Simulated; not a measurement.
Consider the following.

W$_{2}$N:
```cif
data_NW2
_chemical_formula_sum 'W2 N1'
_space_group_name_H-M_alt 'P 1'
_space_group_IT_number 1
_cell_length_a 2.95739
_cell_length_b 2.95739
_cell_length_c 4.15038
_cell_angle_alpha 90.000
_cell_angle_beta 90.000
_cell_angle_gamma 90.000
loop_
_space_group_symop_operation_xyz
  'x, y, z'
loop_
_atom_site_label
_atom_site_type_symbol
_atom_site_fract_x
_atom_site_fract_y
_atom_site_fract_z
_atom_site_occupancy
W1 W 0.00000 0.00000 0.00000 1
W2 W 0.50000 0.50000 0.50000 1
N1 N 0.50000 0.50000 0.00000 1
```

This is the PBEsol-relaxed structure.

Q: All from the unnamed program at the PBEsol level (PAW), unless another level is named. Estimate the electronic character.

A: metallic (no gap).

Q: What about the formation energy from the elements (no fitted shifts)?

A: -0.14 eV/atom.

Q: And the density of states at the Fermi level?

A: 0.52 states/eV per atom (mean over ±0.08 eV).

Q: And the gap with spin–orbit coupling?

A: none (metallic).

Space group P4/mmm. The cell is a constructed one: a structure type filled with these elements; neither database checked (COD, Materials Project) lists it. Whether it is the stable phase at ambient conditions was not checked. The cell was relaxed with PBEsol under the symmetry of its start; of distortions, only those at the zone centre were tested. No spin polarisation was allowed. With an odd number of electrons in the cell and no spin polarisation, the count alone makes it a metal. The references are the lowest solids computed at this level, not always the standard phases (solids in place of the gases). Spin–orbit coupling is left out wherever it is not named.

Potentials: the later of the program's two PAW sets.
